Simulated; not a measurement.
SiC:
```cif
data_CSi
_chemical_formula_sum 'Si1 C1'
_space_group_name_H-M_alt 'P 1'
_space_group_IT_number 1
_cell_length_a 2.61947
_cell_length_b 2.61947
_cell_length_c 2.61947
_cell_angle_alpha 90.000
_cell_angle_beta 90.000
_cell_angle_gamma 90.000
loop_
_space_group_symop_operation_xyz
  'x, y, z'
loop_
_atom_site_label
_atom_site_type_symbol
_atom_site_fract_x
_atom_site_fract_y
_atom_site_fract_z
_atom_site_occupancy
Si1 Si 0.00000 0.00000 0.00000 1
C1 C 0.50000 0.50000 0.50000 1
```

Relaxed with PBEsol.

Q: Decompose the optical modes at the zone centre into irreducible representations, and say which are infrared and Raman allowed.

A: Point group m-3m: Γ_opt = T1u. Infrared: T1u. Raman: none.

Q: Assign frequencies (DFPT, DFT-PBEsol with PAW potentials).

A: T1u 323i cm⁻¹.

Space group Pm-3m (CsCl type). A made-up cell: these elements were put on the sites of a structure type; neither database checked (COD, Materials Project) lists it. It is not the phase usual at ambient conditions (space group No. 186, 216). The cell was relaxed with PBEsol under the symmetry of its start. At this level the phase is dynamically unstable (imaginary phonons). As this level gives no gap, phonon frequencies hold no LO–TO term and depend on the k-mesh and smearing (Fermi–Dirac, 0.1 eV here).

Potentials: the earlier of the program's two PAW sets. The files were generated under PBE; for other functionals the program regenerates the frozen cores, and for LDA and PBEsol the local potential too.
